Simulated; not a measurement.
**How much do the gradients of TiO2 with Bi replacing Ti depend on the method?**

Cell: a supercell of TiO2 (rutile type, P4_2/mnm) built from a COD entry, with the ions relaxed around the defect (PBE).

Space group Pmmm (No. 47); a = 6.4944, b = 6.4944, c = 8.8722 Å.

```csv
site,Wyckoff,site symmetry,x,y,z
Bi,1a,mmm,0.0000,0.0000,0.0000
Ti2,2q,mm2,0.0000,0.0000,0.3415
Ti4,1f,mmm,0.5000,0.5000,0.0000
Ti5,2t,mm2,0.5000,0.5000,0.3344
Ti7,2s,mm2,0.5000,0.0000,0.1699
Ti8,1d,mmm,0.5000,0.0000,0.5000
Ti10,2r,mm2,0.0000,0.5000,0.1700
Ti11,1g,mmm,0.0000,0.5000,0.5000
O13,2i,2mm,0.3251,0.0000,0.0000
O14,4w,.m.,0.3047,0.0000,0.3357
O16,2k,2mm,0.8057,0.5000,0.0000
O17,4x,.m.,0.7999,0.5000,0.3380
O19,4v,m..,0.5000,0.3053,0.1665
O20,2p,m2m,0.5000,0.3034,0.5000
O22,4u,m..,0.0000,0.7878,0.1962
O23,2n,m2m,0.0000,0.8004,0.5000
```

One atom of each set is listed.

First run. Method: Kohn–Sham DFT, PBE, plane waves and PAW, scalar-relativistic, 420 eV cutoff, Γ-centred 3×3×2 k-points, Fermi–Dirac smearing 0.01 eV, cell charge -1.

```csv
site,V_zz (10²¹ V/m²),η
Bi,-22.1,0.65
Ti4,-2.44,0.50
Ti5,1.54,0.34
Ti7,-4.78,0.49
Ti10,-5.00,0.73
Ti11,-1.01,0.38
O13,-2.28,0.87
O14,-2.35,0.81
O16,2.22,0.75
O17,-3.41,0.63
O19,2.41,0.89
O20,-3.04,0.79
O22,3.54,0.66
O23,2.68,0.21
```

Second run. The same atoms and settings, except that the functional is r2SCAN and the cutoff is 500 eV.

Task: Given the first result, estimate the second.

Result: 

```tsv
site	V_zz	η	change of V_zz
Bi	-21.5	0.67	+0.60
Ti4	-2.52	0.48	-0.08
Ti5	1.58	0.40	+0.04
Ti7	-4.88	0.49	-0.10
Ti10	-4.95	0.75	+0.05
Ti11	-1.07	0.44	-0.06
O13	-2.40	0.60	-0.12
O14	-2.61	0.70	-0.26
O16	2.27	0.85	+0.05
O17	-3.73	0.56	-0.32
O19	-2.52	0.98	–
O20	-3.33	0.71	-0.29
O22	3.46	0.78	-0.08
O23	2.85	0.13	+0.17
```

The largest change of V_zz along a kept axis is on Bi, from -22.1 to -21.5. In per cent, |V_zz| changes by -3 on Bi, -1 to +6 on Ti, -2 to +11 on O (all sites that start above 0.5, bar those whose gradient vanishes or changes sign or whose main axis turns by over 40°). Where |V_zz| stays above 0.1 and the axes keep their order, η moves most on O13, from 0.87 to 0.60. On O19 the largest principal value lies along another axis in the second run, so the two V_zz can't be compared directly. The table leaves out 2 of the 16 sites, with |V_zz| up to 5.01; their tensors move by 0.07 at most along any direction. The statements above cover all sites.

The defect repeats with the cell of 36 atoms, so it feels its images: sites between two images don't show the values beside a lone defect, and zeros or small values of η there can come from the images' arrangement. O and Ti carry a gradient in the pure host already, so the values there aren't the defect's effect alone. The relaxation keeps the site symmetry mmm of the start, so the impurity can't leave its site; a start off the site could end lower. A uniform background compensates the cell's charge. Spin–orbit coupling is left out, which by the program's warning shifts gradients at and beside heavy atoms such as Bi by some per cent, and by up to a factor of two.
For the first run: The cell keeps the host's lattice, where the PBE pressure is 14 GPa (in a charged cell this depends on the convention for the mean potential).
For the second run: The cell keeps the host's lattice, where the r2SCAN pressure is 10 GPa (in a charged cell this depends on the convention for the mean potential).

Timing: of two timed runs behind this (inputs of 36 atoms), the shorter took 2.3 min of wall time and the longer 4.9 min, on one thread of Arm Neoverse V1. Launch command: `dft run input.yaml --threads 1 --pin off --max-ram 3072MiB --backend cpu --events-out ev --progress --plain --runs-dir out`. The machines were shared, so the times are rough. The program was a development build.
